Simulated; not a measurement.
## Calculated ⁹⁷Mo NMR of the central transition for MoH12PdN4O4

Cell: a refined structure from the COD whose atoms were relaxed with PBE, the cell held.

```cif
data_MoH12PdN4O4
_symmetry_space_group_name_H-M 'I4_1/amd:1'
_symmetry_Int_Tables_number 141
_cell_length_a 7.4618
_cell_length_b 7.4618
_cell_length_c 15.5565
_cell_angle_alpha 90.000
_cell_angle_beta 90.000
_cell_angle_gamma 90.000
loop_
_atom_site_label
_atom_site_type_symbol
_atom_site_symmetry_multiplicity
_atom_site_Wyckoff_symbol
_atom_site_fract_x
_atom_site_fract_y
_atom_site_fract_z
H1 H 16 h 0.0000 0.1926 0.8170
H9 H 32 i 0.1110 0.1665 0.7240
Mo Mo 4 a 0.0000 0.5000 0.2500
Pd Pd 4 b 0.0000 0.0000 0.5000
N N 16 h 0.0000 0.2249 0.7521
O O 16 h 0.5000 0.6963 0.4350
```

One atom of each set is listed; the run and its k-mesh use a cell of 44 atoms with edges of 9.40, 9.40, 9.40 Å.

Computed with an electronic-structure code: DFT, r2SCAN, plane waves and PAW, scalar-relativistic, 500 eV cutoff, Γ-centred 5×5×5 k-points, Fermi–Dirac smearing 0.02 eV.

⁹⁷Mo has I = 5/2 and Q = 255.0 mb (Pyykkö 2018); at 14.1 T its Larmor frequency is ν₀ = 40.1 MHz (from the bare nuclear moment; shielding lowers the observed one by a per cent or two). Only the quadrupole interaction is simulated: positions count from each site's isotropic chemical shift, and shift anisotropy, dipolar and J coupling are left out.

**Question.** Simulate the second-order pattern (static powder, Gaussian broadening 5 kHz) of site Mo (4 O at 1.78 Å).

**Answer.** The calculation gives C_Q = 12.0 MHz and η = 0.00, so ν_Q = 1.81 MHz and the centre of gravity lies at -540 ppm (-21.7 kHz).

(offset (kHz), height): (-79.7, 0), (-76.4, 10), (-73.1, 69), (-69.9, 100), (-66.6, 71), (-63.3, 54), (-60.0, 46), (-56.8, 41), (-53.5, 38), (-50.2, 35), (-46.9, 33), (-43.7, 32), (-40.4, 31), (-37.1, 29), (-33.8, 29), (-30.6, 28), (-27.3, 28), (-24.0, 27), (-20.7, 27), (-17.5, 27), (-14.2, 26), (-10.9, 26), (-7.6, 26), (-4.3, 26), (-1.1, 25), (2.2, 21), (5.5, 21), (8.8, 22), (12.0, 23), (15.3, 23), (18.6, 25), (21.9, 26), (25.1, 29), (28.4, 33), (31.7, 38), (35.0, 50), (38.2, 71), (41.5, 49), (44.8, 7), (48.1, 0)

An axis of threefold or higher order runs through Mo, so V_zz lies along it and η is zero.

The largest force is 0.5 eV/Å, so the atoms aren't at the calculated equilibrium and relaxing them would move these values. Without spin–orbit coupling (the program notes it for Mo) the gradients can shift by some per cent, and by up to a factor of two, as the program warns. The entry's hydrogen positions were far off; the other atoms hardly move on relaxation.

The run took 2.7 min of wall time (2.7 min of CPU time) and 2.7 GiB at its peak, on 1 thread of Intel Xeon Platinum 8375C CPU @ 2.90GHz (Ice Lake) (x86_64; 48 cores open to the job, memory cap 3.0 GiB, no GPU), a shared host with a load of 0.5 a core.
